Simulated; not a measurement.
Input, command and steps of a relaxation.

```yaml
crystal:
  lattice:
    - [3.8222548547, 0.0, 0.0]
    - [0.0, 3.8222548547, 0.0]
    - [0.0, 0.0, 8.5245206591]
  atoms:
    - { symbol: Hf, position: [0.0, 0.5, 0.7384598288] }
    - { symbol: Hf, position: [0.5, 0.0, 0.2615401712] }
    - { symbol: Cu, position: [0.0, 0.0, 0.0] }
    - { symbol: Sb, position: [0.5, 0.5, 0.0] }
    - { symbol: Sb, position: [0.0, 0.5, 0.3783559673] }
    - { symbol: Sb, position: [0.5, 0.0, 0.6216440327] }
basis:
  ecutwfc: 420
kpoints:
  mp_grid: { grid: [10, 10, 4] }
hamiltonian:
  xc: pbesol
scf:
  occupations: { method: gaussian, width: 0.1 }
output:
  forces: true
  stress: true
  eigenvalues: true
  write_density: true
  write_potential: true
  elf: true
  volumetric_format: npy
relax:
  adjacent_minimum: "off"
  f_tol: 0.008
  max_steps: 40
  cell: { stress_tol: 0.015, fix: [a, b, gamma] }
```

```bash
dft run input.yaml --threads 1 --pin off --max-ram 2560MiB --backend cpu --events-out ev --progress --plain --runs-dir out
```

Theory: DFT PBEsol, scalar-relativistic, plane waves, PAW.

Of 5 frames 4 are shown, positions in Å and forces in eV/Å; the SCF threshold varies from step to step. Steps run on the plane waves of an earlier cell, with a Pulay correction in the pressure. The basis is chosen afresh for the last frame, the zero of the energies, and at times for earlier ones too; energy and pressure can step there, also at an unchanged geometry. Where two frames share a geometry here, they differ by under 2 meV/atom and 0.3 GPa. The mark taken_back stands on steps that the optimiser undid.

```xyz
6
Lattice="3.8223 0.0000 0.0000 0.0000 3.8223 0.0000 0.0000 0.0000 8.5245" Properties=species:S:1:pos:R:3:forces:R:3 pbc="T T T" step=1 free_energy_over_end_meV_per_atom=0.62 pressure_GPa=1.59
Hf    0.0000    1.9111    6.2950    0.0000    0.0000    0.0303
Hf    1.9111    0.0000    2.2295    0.0000    0.0000   -0.0303
Cu    0.0000    0.0000    0.0000    0.0000    0.0000    0.0000
Sb    1.9111    1.9111    0.0000    0.0000    0.0000    0.0000
Sb    0.0000    1.9111    3.2253    0.0000    0.0000    0.1350
Sb    1.9111    0.0000    5.2992    0.0000    0.0000   -0.1350
6
Lattice="3.8223 0.0000 0.0000 0.0000 3.8223 0.0000 0.0000 0.0000 8.5769" Properties=species:S:1:pos:R:3:forces:R:3 pbc="T T T" step=2 free_energy_over_end_meV_per_atom=0.93 pressure_GPa=0.64 taken_back
Hf    0.0000    1.9111    6.3370    0.0000    0.0000    0.0653
Hf    1.9111    0.0000    2.2399    0.0000    0.0000   -0.0653
Cu    0.0000    0.0000    0.0000    0.0000    0.0000    0.0000
Sb    1.9111    1.9111    0.0000    0.0000    0.0000    0.0000
Sb    0.0000    1.9111    3.2962    0.0000    0.0000   -0.1768
Sb    1.9111    0.0000    5.2806    0.0000    0.0000    0.1768
6
Lattice="3.8223 0.0000 0.0000 0.0000 3.8223 0.0000 0.0000 0.0000 8.5470" Properties=species:S:1:pos:R:3:forces:R:3 pbc="T T T" step=3 free_energy_over_end_meV_per_atom=0.02 pressure_GPa=1.16
Hf    0.0000    1.9111    6.3173    0.0000    0.0000    0.0022
Hf    1.9111    0.0000    2.2296    0.0000    0.0000   -0.0022
Cu    0.0000    0.0000    0.0000    0.0000    0.0000    0.0000
Sb    1.9111    1.9111    0.0000    0.0000    0.0000    0.0000
Sb    0.0000    1.9111    3.2566    0.0000    0.0000    0.0084
Sb    1.9111    0.0000    5.2904    0.0000    0.0000   -0.0084
6
Lattice="3.8223 0.0000 0.0000 0.0000 3.8223 0.0000 0.0000 0.0000 8.5468" Properties=species:S:1:pos:R:3:forces:R:3 pbc="T T T" step=5 free_energy_over_end_meV_per_atom=0.00 pressure_GPa=1.15
Hf    0.0000    1.9111    6.3176    0.0000    0.0000   -0.0001
Hf    1.9111    0.0000    2.2292    0.0000    0.0000    0.0001
Cu    0.0000    0.0000    0.0000    0.0000    0.0000    0.0000
Sb    1.9111    1.9111    0.0000    0.0000    0.0000    0.0000
Sb    0.0000    1.9111    3.2579    0.0000    0.0000   -0.0007
Sb    1.9111    0.0000    5.2889    0.0000    0.0000    0.0007
```

Time: 6.1 min on 1 thread of Arm Neoverse V2 (shared host), peak memory 0.69 GiB.

Spin–orbit coupling is left out, which can shift energies with elements as heavy as these.